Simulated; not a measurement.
**Computed frozen-phonon scan: YN (rock salt)**

Starting cell, YN (rock salt):

```yaml
crystal:
  lattice:
    - [0.00000, 4.90583, 4.90583]
    - [2.45292, 0.00000, 2.45292]
    - [2.45292, 2.45292, 0.00000]
  atoms:
    - { symbol: N, position: [0.00000, 0.00000, 0.00000] }
    - { symbol: N, position: [0.50000, 0.00000, 0.00000] }
    - { symbol: Y, position: [0.25000, 0.50000, 0.50000] }
    - { symbol: Y, position: [0.75000, 0.50000, 0.50000] }
```

The atoms are displaced by Q × the pattern below (from a DFPT mode at L = (0.5, 0.0, 0.0), largest move 1; Q in Å), at fixed cell. It is one choice among 2 degenerate patterns. (q is in reciprocal vectors of the primitive cell; the cell shown is doubled to hold the pattern.)

```json
[
 {"atom": "Y3", "x": "-0.285", "y": "0.520", "z": "-0.805"},
 {"atom": "Y4", "x": "0.285", "y": "-0.520", "z": "0.805"}
]
```

Atoms not listed stay in place.

Calculation: PBE (plane waves to 420 eV, PAW, scalar-relativistic). k mesh 6×12×12 (Γ-centred), Fermi-Dirac smearing 0.05 eV. E stands for the smeared free energy. Compression counts positive. YN is run without spin polarisation. YN was relaxed with its symmetry unable to fall. The zero of ΔE is the undisplaced structure.

```csv
Q (Å),ΔE (meV/cell),P (GPa),−dE/dQ from forces (eV/Å)
-0.100,58.0,0.66,1.163
-0.083,40.2,0.46,0.967
-0.067,25.7,0.29,0.772
-0.050,14.5,0.16,0.579
-0.033,6.4,0.07,0.385
-0.017,1.6,0.02,0.193
0.000,0.0,0.00,0.000
0.017,1.6,0.02,-0.193
0.033,6.4,0.07,-0.385
0.050,14.5,0.16,-0.579
0.067,25.7,0.29,-0.772
0.083,40.2,0.46,-0.967
0.100,58.0,0.66,-1.163
```

Key numbers:

| Quantity | Value |
|---|---|
| Energy at Q = 0.100 Å | 58.0 meV/cell |
| Space group of the distorted cell | P-1 (No. 2), lowered from Fm-3m |
| Symmetry of the curve | even: the same for both signs |
| Shape of the curve | a single well with its minimum at or next to zero displacement |
| Harmonic wavenumber from the curvature (finite differences) | 133 cm⁻¹ |
| Wavenumber by perturbation theory (DFPT, on another k mesh) | 133 cm⁻¹ |

The 13 points together took roughly 4 core-minutes.

(A displaced cell: forces are minus the slopes of the energy, force constants its curvatures, and phonons follow from these.)
